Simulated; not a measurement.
**Data sheet: PrTl3 (DFT)**

PrTl$_{3}$:
```
CELL_PARAMETERS angstrom
      4.82743     0.00000     0.00000
      0.00000     4.82743     0.00000
      0.00000     0.00000     4.82743
ATOMIC_POSITIONS crystal
  Tl 0.00000 0.50000 0.50000
  Tl 0.50000 0.00000 0.50000
  Tl 0.50000 0.50000 0.00000
  Pr 0.00000 0.00000 0.00000
```
Starting moments (μB, in the order of the atoms Tl Tl Tl Pr): 0.0 0.0 0.0 2.7.

Space group Pm-3m (No. 221), Cu3Au type; conventional cell a = b = c = 4.8274 Å, α = β = γ = 90.00°.

Method: plane-wave PAW r²SCAN. The cell and atoms are relaxed at this level. Other levels are named where they apply.

### Cell and energy

Volume per atom: 28.12 Å³
Density: 11.13 g/cm³

### Electronic structure

Electronic character: metallic (no gap)
Density of states at the Fermi level: 0.93 states/eV per atom (mean over ±0.08 eV)

### Magnetism

* **Magnetic order**: ferromagnetic
* **Net moment**: 0.65 μB per atom

The workflow started from an entry of the Crystallography Open Database (COD). Its standing as an ambient phase is unchecked. The r²SCAN relaxation kept the cubic cell of its start, but the electronic state has only tetragonal symmetry and leaves a small anisotropic stress (below 0.1 GPa); the cell's stability against distortions is not shown here. The final state is ferromagnetic, the only order run, not a proven ground state. The cell computed holds one magnetic atom, so no antiferromagnetic order was within reach. Caveat: open 4f shells can settle in a state that is not the lowest. Other orbital occupations within this spin state were not tried. No Hubbard U is applied. Spin–orbit coupling is left out wherever it is not named.

Potentials: the later of the program's two PAW sets.
